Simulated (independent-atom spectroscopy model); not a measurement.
Simulated without chemical shifts from Dirac-Slater cross sections, dipole angular factors and TPP-2M paths; analyser transmission is flat. The TPP-2M gap parameter is set to 0, which shortens the paths if the solid is an insulator. Listed are full shells bound by more than 14 eV, with kinetic energy above 150 eV and area above 1 % of the strongest (a doublet is listed only if both partners pass the cuts on binding and kinetic energy, and then whole if its stronger partner passes 1 %); Auger lines and the 2s levels of N, O and F are left out, and shallow levels are bands in real solids. Conditions: photon energy 1486.7 eV, 54.7° between source and analyser; density 6.077 g/cm³.

Question: Which composition gives this spectrum?

```
binding energy (eV)  relative intensity
               32.1                15.8
               33.3                11.0
               73.5                10.5
               94.6                 4.2
               95.6                23.7
              117.8                94.1
              122.2                73.8
              136.0                 4.2
              153.2                 6.8
              162.5                17.5
              163.6                 8.9
              230.9                22.1
              385.0                87.4
              405.7                58.8
              528.2               100.0
              537.5                68.6
              609.5                36.6
              720.5                11.3
              766.4                49.8
              812.7                23.0
              846.2                 9.2
              940.0                14.2
```

In this model the signal per atom, relative to the largest, is 1.00 for the peak at 528.2, 0.941 for the peak at 117.8, 0.110 for the peak at 230.9.

A. Tl₂Sb₂S
B. TlSbS₂
C. Tl₃SbS₃
D. Tl₃SbS₄

Answer: B. Assignments: 32.1 Sb 4d5/2, 33.3 Sb 4d3/2, 73.5 Tl 5p3/2, 94.6 Tl 5p1/2, 95.6 Sb 4p, 117.8 Tl 4f7/2, 122.2 Tl 4f5/2, 136.0 Tl 5s, 153.2 Sb 4s, 162.5 S 2p3/2, 163.6 S 2p1/2, 230.9 S 2s, 385.0 Tl 4d5/2, 405.7 Tl 4d3/2, 528.2 Sb 3d5/2, 537.5 Sb 3d3/2, 609.5 Tl 4p3/2, 720.5 Tl 4p1/2, 766.4 Sb 3p3/2, 812.7 Sb 3p1/2, 846.2 Tl 4s, 940.0 Sb 3s. Intensity over signal per atom gives Sb 100.0/1.00 ≈ 100, Tl 94.1/0.941 ≈ 100, S 22.1/0.110 ≈ 200, in the ratio 1 : 1 : 2.
